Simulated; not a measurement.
hypothetical HfO2 (CdI2 type)

```xyz
3
Lattice="3.2523 0.0000 0.0000 -1.6262 2.8166 0.0000 0.0000 0.0000 5.6618" Properties=species:S:1:pos:R:3 pbc="T T T"
Hf     0.0000     0.0000     0.0000
O      0.0000     1.8777     0.9702
O      1.6262     0.9389     4.6916
```

The atoms are displaced by Q × the pattern below (from a DFPT mode at Γ, largest move 1; Q in Å), at fixed cell. It is one choice among 2 degenerate patterns.

| atom | x | y | z |
|---|---|---|---|
| O2 | 0.000 | -1.000 | 0.000 |
| O3 | 0.000 | 1.000 | 0.000 |

Atoms not listed stay in place.

Level of theory: PBE (plane waves to 420 eV, PAW, scalar-relativistic). k mesh 12×12×6 (Γ-centred), Fermi-Dirac smearing 0.05 eV. E stands for the smeared free energy. HfO2 is run without spin polarisation. HfO2 was placed on the CdI2 prototype; in this space group it isn't among the measured cells at hand, so it is a hypothetical phase, unless it forms under other conditions; the measured ambient cells at hand have space group No. 14 or 225. HfO2 was relaxed with its symmetry unable to fall. Spin-orbit coupling is left out, though Hf is heavy. The PAW data are the program's earlier set. The zero of ΔE is the undisplaced structure.

```csv
Q (Å),ΔE (meV/cell)
-0.1000,143.4
-0.0833,100.3
-0.0667,64.7
-0.0500,36.6
-0.0333,16.4
-0.0167,4.1
0.0000,0.0
0.0167,4.2
0.0333,16.9
0.0500,38.5
0.0667,69.0
0.0833,108.7
0.1000,withheld
```

Question: Fit a polynomial form (powers 2, 3, 4) to the given rows and predict ΔE at Q = 0.1000.

Answer: Least squares on the 12 given rows: ΔE = (15000)·Q² + (7310)·Q³ + (7083)·Q⁴, in meV/cell with Q in Å; root-mean-square residual 0.04 meV/cell. At 0.1000 the fit gives 158.0 meV/cell; the calculation gives 158.1 meV/cell, so the extrapolation is off by -0.1 (-0.1 %). The quadratic term alone would give 150.0 meV/cell.

(A displaced cell: forces are minus the slopes of the energy, force constants its curvatures, and phonons follow from these.)
